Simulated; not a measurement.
An input and the part of its output that reports the observables at the nuclei.

The cell is a COD entry, relaxed with PBE at fixed cell and then changed (volume scaled by 0.98, ions relaxed).

```yaml
crystal:
  lattice:
    - [3.9729548958, 0.0, 0.0]
    - [0.0, 3.9729548958, 0.0]
    - [0.0, 0.0, 3.9910327445]
  atoms:
    - { symbol: Ba, position: [0.0, 0.0, -0.0029689668] }
    - { symbol: Ti, position: [0.5, 0.5, 0.4826505826] }
    - { symbol: O, position: [0.5, 0.5, 0.0222697536] }
    - { symbol: O, position: [0.5, 0.0, 0.5130243154] }
    - { symbol: O, position: [0.0, 0.5, 0.5130243154] }
kpoints:
  mp_grid: { grid: [8, 8, 8] }
scf:
  occupations: { method: fermi_dirac, width: 0.02 }
hamiltonian:
  xc: pbe
  pseudopotentials: { kind: paw }
output:
  forces: true
  stress: true
  populations: true
  efg:
    quadrupole_moments_barn: { Ba: 0.236, Ti: 0.247, O: -0.02558 }
    contact_densities: true
relax:
  f_tol: 0.02
  max_steps: 60
```

```sh
dft run input.yaml --threads 1 --pin off --max-ram 3072MiB --backend cpu --events-out ev --progress --plain --runs-dir out
```

The run relaxes the ions first, and the block belongs to the relaxed positions.

Of the output, the block on the nuclei alone is shown; the set-up, the SCF iterations, energies, forces and stress are cut. One atom of each set with nearly equal values is shown.

```
--- PAW observables at the nuclei: V_zz in 10²¹ V/m², potentials from the cell's mean, atoms counted from 1 ---
  atom   1  Ba V_zz =    -0.469070   η = 0.0000   by run symmetry: allowed   C_q = -2.6767 MHz
            electrostatic potential = -9628.340937 V   contact ρ = 2065458.132989 e/Å³
  atom   2  Ti V_zz =    +0.051810   η = 0.0000   by run symmetry: allowed   C_q = +0.3094 MHz
            electrostatic potential = -2530.648812 V   contact ρ = 56791.507125 e/Å³
  atom   3  O  V_zz =    +1.721677   η = 0.0000   by run symmetry: allowed   C_q = -1.0649 MHz
            electrostatic potential = -628.335782 V   contact ρ = 2157.558954 e/Å³
  atom   4  O  V_zz =    +2.562634   η = 0.0241   by run symmetry: allowed   C_q = -1.5850 MHz
            electrostatic potential = -628.428833 V   contact ρ = 2157.316286 e/Å³
```

The relaxation (5 steps) took 42 s of wall time (42 s of CPU time) and 0.58 GiB at its peak, on 1 thread of Intel Xeon Platinum 8488C (Sapphire Rapids) (x86_64; 16 cores open to the job, memory cap 3.0 GiB, no GPU), a shared host with a load of 0.4 a core.

Without spin–orbit coupling (the program notes it for Ba) the gradients can shift by some per cent, and by up to a factor of two, as the program warns. At this changed cell the PBE pressure is 6 GPa.
